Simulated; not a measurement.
Given:

HfO₂:
```xyz
24
Lattice="5.0464 0.0000 0.0000 0.0000 9.9827 0.0000 0.0000 0.0000 5.2187" Properties=species:S:1:pos:R:3 pbc="T T T"
Hf     3.8061     1.1510     2.4231
Hf     1.2403     8.8317     2.7956
Hf     3.7635     8.8317     5.0324
Hf     1.2829     1.1510     0.1863
Hf     1.2829     3.8404     2.7956
Hf     3.7635     6.1424     2.4231
Hf     1.2403     6.1424     0.1863
Hf     3.8061     3.8404     5.0324
O      5.0336     4.7595     1.3652
O      0.0128     5.2232     3.8535
O      2.5360     5.2232     3.9745
O      2.5104     4.7595     1.2442
O      2.5104     0.2318     3.8535
O      2.5360     9.7509     1.3652
O      0.0128     9.7509     1.2442
O      5.0336     0.2318     3.9745
O      3.1681     2.8985     3.2613
O      1.8783     7.0843     1.9574
O      4.4015     7.0843     0.6520
O      0.6449     2.8985     4.5667
O      0.6449     2.0929     1.9574
O      4.4015     7.8898     3.2613
O      1.8783     7.8898     4.5667
O      3.1681     2.0929     0.6520
```

This is the PBEsol-relaxed structure. x, y and z are the axes in which the lattice vectors are written.

Problem. All from PBEsol in a plane-wave PAW code, unless another level is named. Predict the electron effective mass.

Solution. 0.94, 0.94, 2.2 mₑ (principal values).

Problem. And the smallest direct gap on the standard path?

Solution. 4.38 eV.

Problem. What about the conduction-band minimum?

Solution. off the standard path, at k = (0.354, 0.000, 0.198).

Problem. And the weight of the valence-edge state by species (Voronoi cells)?

Solution. O 98 %.

Space group Pbca. The first step of the workflow began from a Materials Project structure, measured or hypothetical; the Crystallography Open Database files this formula in space group No. 61, but the cells were not matched. It is not the phase usual at ambient conditions (space group No. 14, 29). The PBEsol relaxation kept the symmetry of its start; whether a distortion lowers the energy is not shown. The run is not spin-polarised. Scalar-relativistic: spin–orbit coupling is off unless named, which matters more the heavier the elements.

Potentials: the earlier of the program's two PAW sets. The files were generated under PBE; for other functionals the program regenerates the frozen cores, and for LDA and PBEsol the local potential too.
